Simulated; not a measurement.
Sc (dhcp (α-La type)), relaxed with r²SCAN (plane waves, PAW): a = 3.3134 Å, b = 3.3134 Å, c = 10.5317 Å, α = 90.00°, β = 90.00°, γ = 120.00°.

```
Property              Value
--------------------  -----
B₀ by P(V) fit (GPa)   53.4
```

Question: The same phase is relaxed and computed with PBE in the same code. What are the cell and these values now?

Answer: a = 3.291 Å, b = 3.291 Å, c = 10.503 Å, α = 90.00°, β = 90.00°, γ = 120.00°.

- B₀ by P(V) fit (GPa): 52.2

Not the usual ambient phase: Sc, dhcp (α-La type). All cells were relaxed under the symmetry of their starts (and spin orders); stability against distortions was not tested throughout. Rows with no word on spin ran without spin polarisation.

Potentials: the earlier of the program's two PAW sets. The files were generated under PBE; for other functionals the program regenerates the frozen cores, and for LDA and PBEsol the local potential too.

The program is a plane-wave DFT code.
